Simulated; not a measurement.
Na4SeS (P4/mmm) from a database of computed structures, relaxed with r2SCAN, was run under altered settings. All numbers are computed, without spin polarisation but where a row says otherwise.

```
CELL_PARAMETERS angstrom
4.69747 0.00000 0.00000
0.00000 4.69747 0.00000
0.00000 0.00000 6.65516
ATOMIC_POSITIONS crystal
Na 0.50000 0.00000 0.75704
Na 0.00000 0.50000 0.24296
Na 0.50000 0.00000 0.24296
Na 0.00000 0.50000 0.75704
Se 0.50000 0.50000 0.50000
S 0.00000 0.00000 0.00000
```

The base run's other keys:
```yaml
kpoints:
  mp_grid: { grid: [4, 4, 2] }
hamiltonian:
  xc: hse06
scf:
  occupations: { method: fixed }
  n_extra_bands: 5
```

It takes 14 iterations with 2887 plane waves at 420 eV and 12 k points, and leaves a mean stress of +0.19 GPa. The gap over this mesh is 3.199 eV. It ran on 4 threads of Arm Neoverse N1, on a shared host.

Outcomes, with energy and stress as changes against the base:
```tsv
setting	outcome	ΔF (meV/atom)	Δ mean stress (GPa)	gap on the mesh (eV)	iterations	wall time
PBE hybrid, exx coeff 1.0, omega 0.1 1/Å	converged	–	-1.6	7.621	21	47 s
scf.exx.q_mesh: [3, 3, 3]	refused	–	–	–	–	0.65 s
scf.mixing.ndim: 30	converged	0.0	0.0	3.199	14	33 s
```
A dash marks a value that wasn't obtained or can't be compared. Stress is positive in compression. The base took 33 s. The base's mesh is coarse for a hybrid, so its own values aren't converged.

- PBE hybrid, exx coeff 1.0, omega 0.1 1/Å. That is 100 % exact exchange, screened with ω = 0.1 1/Å, against HSE06's 25 % screened at 0.208 1/Å. The mean stress moves by -1.6 GPa and the gap on the mesh by +4.423 eV (to 7.621). Totals of different functionals aren't comparable. The program warns that on this mesh the truncation of the exchange isn't bounded, so part of the change can be an error of the mesh.
- scf.exx.q_mesh: [3, 3, 3]. The program doesn't start. Error: invalid value for `scf.exx.q_mesh`: must divide elementwise kpoints.mp_grid.grid

Within 1 meV an atom, 0.1 GPa and 0.005 eV of the base stay: scf.mixing.ndim: 30.

The runs are scalar-relativistic, without spin-orbit coupling.

The stress of a hybrid is loosely converged in these runs.

The meshes of the hybrids are coarse, so their gaps aren't converged to the digits shown.
